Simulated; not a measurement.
Relaxed SnSe (rock salt):

```yaml
crystal:
  lattice:
    - [4.20738, 2.42913, 6.86912]
    - [-2.10369, 1.21457, 3.43456]
    - [0.00000, -2.42913, 3.43456]
  atoms:
    - { symbol: Sn, position: [0.25000, 0.50000, 0.50000] }
    - { symbol: Sn, position: [0.75000, 0.50000, 0.50000] }
    - { symbol: Se, position: [0.00000, 0.00000, 0.00000] }
    - { symbol: Se, position: [0.50000, 0.00000, 0.00000] }
```

A phonon eigenvector at L = (0.5, 0.0, 0.0) is frozen into this cell: atom i moves by Q times the vector below, so Q is the largest atomic displacement, in Å. The cell is held. It is one choice among 2 degenerate patterns. (q is in reciprocal vectors of the primitive cell; the cell shown is doubled to hold the pattern.)

| atom | x | y | z |
|---|---|---|---|
| Sn1 | 0.251 | 0.230 | -0.940 |
| Sn2 | -0.251 | -0.230 | 0.940 |

Atoms not listed stay in place.

The numbers are results of PBEsol (plane waves to 420 eV, PAW, scalar-relativistic), not measurements. k mesh 5×10×10 (Γ-centred), Fermi-Dirac smearing 0.05 eV. SnSe was relaxed with its symmetry unable to fall. The relaxation of SnSe began in P3_121 and ended in this group. This is one of several known forms of SnSe; the measured ambient cells at hand have space group No. 62.

```csv
Q (Å),−dE/dQ from forces (eV/Å)
-0.180,0.904
-0.150,0.749
-0.120,0.596
-0.090,0.445
-0.060,0.296
-0.030,0.148
0.000,0.000
0.030,-0.148
0.060,-0.296
0.090,-0.445
0.120,-0.596
0.150,-0.749
0.180,-0.904
```

**Question.** What harmonic wavenumber does the curvature at Q = 0 give?

**Answer.** 75 cm⁻¹. E″ = 4.92 eV/Å², M = Σ mᵢ|uᵢ|² = 237.4 u, ν̃ = 521.5·√(|E″|/M).

(A displaced cell: forces are minus the slopes of the energy, force constants its curvatures, and phonons follow from these.)
